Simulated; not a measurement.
With the unnamed program at the r²SCAN level (PAW), Cu₃Se₂ in the tetragonal phase (P-42_1m; Cu on 2a, Cu on 4e, Se on 4e) relaxes to a = 6.330 Å, c = 4.325 Å. Its formation energy from the elements is -0.19 eV/atom, with no fitted shifts.

Electronic character: metallic (no gap).

The first step of the workflow began from a Materials Project structure, measured or hypothetical; the Crystallography Open Database files this formula in space group No. 113, but the cells were not matched. Its standing as an ambient phase is unchecked. The r²SCAN relaxation kept the symmetry of its start; whether a distortion lowers the energy is not shown. The run is not spin-polarised. The references are the lowest solids computed at this level, not always the standard phases. Spin–orbit coupling is left out wherever it is not named.

Potentials: the earlier of the program's two PAW sets. The files were generated under PBE; for other functionals the program regenerates the frozen cores, and for LDA and PBEsol the local potential too.
